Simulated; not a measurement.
An input:

Input:
```yaml
crystal:
  lattice:
    - [3.1005314376, 0.0, 0.0]
    - [-1.5502657188, 2.6851389902, 0.0]
    - [0.0, 0.0, 3.3271412855]
  atoms:
    - { symbol: Nb, position: [0.0, 0.0, 0.0] }
    - { symbol: B, position: [0.3333333333, 0.6666666667, 0.5] }
    - { symbol: B, position: [0.6666666667, 0.3333333333, 0.5] }
kpoints:
  mp_grid: { grid: [15, 15, 12] }
hamiltonian:
  xc: r2scan
  pseudopotentials: { kind: paw }
scf:
  occupations: { method: gaussian, width: 0.05 }
relax:
  f_tol: 0.01
  max_steps: 60
  cell: { stress_tol: 0.03 }
output: { eigenvalues: true }
```

**Question.** How many symmetry operations and irreducible k-points will the run report?

**Answer.** 24 operations, 189 of 2700 k-points.

**Question.** With a cutoff of 500 eV, how many plane waves at Γ?

**Answer.** 721.

It took roughly 30 core-seconds on shared server cores.

Space group P6/mmm. The first step of the workflow began from a Materials Project structure, measured or hypothetical; the Crystallography Open Database files this formula in space group No. 191, but the cells were not matched. Whether it is the stable phase at ambient conditions was not checked. The r²SCAN relaxation kept the symmetry of its start; whether a distortion lowers the energy is not shown. No spin polarisation was allowed.

Potentials: the later of the program's two PAW sets.

The program is a plane-wave DFT code.
